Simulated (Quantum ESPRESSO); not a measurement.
## Band energies of InP

```
InP
1.0
    4.15177     0.00000     0.00000
   -2.07588     3.59554     0.00000
    0.00000     0.00000     6.81043
P In
2 2
Cartesian
  2.07588   1.19851   5.95787
  0.00000   2.39702   2.55266
  2.07588   1.19851   3.40647
  0.00000   2.39702   0.00125
```

PBE (stringent potentials; pw.x of Quantum ESPRESSO, ONCV potentials, no spin-orbit coupling); path ΓMKΓALHA,LM,KH; energies in eV from the valence-band maximum.

```csv
k (1/Å),point,band 22,band 23,band 24,band 25,band 26,band 27,band 28,band 29
0.00,Γ,-1.02,-1.02,-0.10,0.00,0.00,0.72,1.22,3.96
0.22,,-2.00,-1.28,-1.27,-0.27,-0.16,1.70,2.03,3.72
0.44,,-3.27,-2.81,-1.77,-0.80,-0.54,2.19,2.42,4.13
0.76,,-4.69,-3.52,-2.28,-1.82,-0.96,1.88,2.55,3.72
0.87,M,-4.88,-3.47,-2.32,-1.94,-1.00,1.85,2.54,3.67
1.00,,-4.88,-3.45,-2.53,-1.97,-1.25,2.24,2.86,3.47
1.38,K,-5.24,-3.87,-2.54,-2.54,-2.30,2.61,4.28,4.28
1.58,,-4.72,-3.54,-3.08,-2.01,-1.93,2.88,3.79,4.13
1.88,,-3.30,-3.26,-2.31,-1.01,-0.94,2.84,3.18,3.81
2.08,,-2.47,-1.94,-1.48,-0.42,-0.38,2.10,2.47,3.58
2.29,,-1.30,-1.09,-0.45,-0.13,-0.04,1.11,1.48,3.87
2.39,Γ,-1.02,-1.02,-0.10,0.00,0.00,0.72,1.22,3.96
2.62,,-1.62,-0.89,-0.89,-0.18,-0.18,1.38,1.80,4.11
2.85,A,-3.48,-0.56,-0.56,-0.56,-0.56,1.80,1.80,4.55
3.14,,-3.70,-1.62,-1.62,-0.93,-0.93,2.66,2.66,4.02
3.33,,-4.42,-1.97,-1.97,-1.33,-1.33,2.34,2.34,3.99
3.63,,-5.58,-1.82,-1.82,-1.72,-1.72,1.81,1.81,3.37
3.72,L,-5.68,-1.80,-1.80,-1.75,-1.75,1.77,1.77,3.31
3.82,,-5.68,-2.05,-2.05,-1.64,-1.64,1.92,1.92,3.41
4.13,,-5.65,-3.13,-3.13,-1.46,-1.46,2.52,2.52,4.68
4.23,H,-5.66,-3.22,-3.22,-1.44,-1.44,2.54,2.54,4.67
4.33,,-5.62,-3.14,-3.14,-1.47,-1.47,2.54,2.54,4.70
4.53,,-5.23,-2.58,-2.58,-1.66,-1.66,2.70,2.70,4.49
4.83,,-4.03,-1.84,-1.84,-1.38,-1.38,3.06,3.06,3.83
5.03,,-3.56,-1.23,-1.23,-0.78,-0.78,2.48,2.48,4.05
5.24,A,-3.48,-0.56,-0.56,-0.56,-0.56,1.80,1.80,4.55
5.24,L,-5.68,-1.80,-1.80,-1.75,-1.75,1.77,1.77,3.31
5.47,,-5.21,-2.88,-2.16,-1.58,-1.24,1.77,1.97,3.90
5.70,M,-4.88,-3.47,-2.32,-1.94,-1.00,1.85,2.54,3.67
5.70,K,-5.24,-3.87,-2.54,-2.54,-2.30,2.61,4.28,4.28
5.88,,-5.40,-3.76,-2.52,-2.18,-2.18,3.01,3.68,3.68
6.16,H,-5.66,-3.22,-3.22,-1.44,-1.44,2.54,2.54,4.67
```

The PBE gap is direct, 0.72 eV at Γ.

Spin-orbit splittings are left out.

Geometry relaxed with PBEsol.

This is not the ordinary phase of the substance; no match was found in the copy of COD used, and its stability was not checked.
